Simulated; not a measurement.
TeMo (rock salt), relaxed and computed with several functionals (plane waves, PAW).

```json
[
 {"functional": "PBEsol", "a (Å)": "5.489", "ΔH_f (eV/atom)": "0.88", "B₀ by P(V) fit (GPa)": "129"},
 {"functional": "PBE", "a (Å)": "5.566", "ΔH_f (eV/atom)": "0.91", "B₀ by P(V) fit (GPa)": "113"},
 {"functional": "r²SCAN", "a (Å)": "5.549", "ΔH_f (eV/atom)": "0.92", "B₀ by P(V) fit (GPa)": "118"}
]
```

Typed or built starts, not in the databases checked: TeMo, rock salt. Unstable at this level: TeMo, rock salt with PBEsol; TeMo, rock salt with r²SCAN. All cells were relaxed under the symmetry of their starts (and spin orders); stability against distortions was not tested throughout. Rows with no word on spin ran without spin polarisation. Scalar-relativistic: spin–orbit coupling is off unless named, which matters more the heavier the elements.

Potentials: the earlier of the program's two PAW sets. The files were generated under PBE; for other functionals the program regenerates the frozen cores, and for LDA and PBEsol the local potential too.

The program is a plane-wave DFT code.

Formation energies count from the lowest solids of the elements computed at the same level, not from gases.
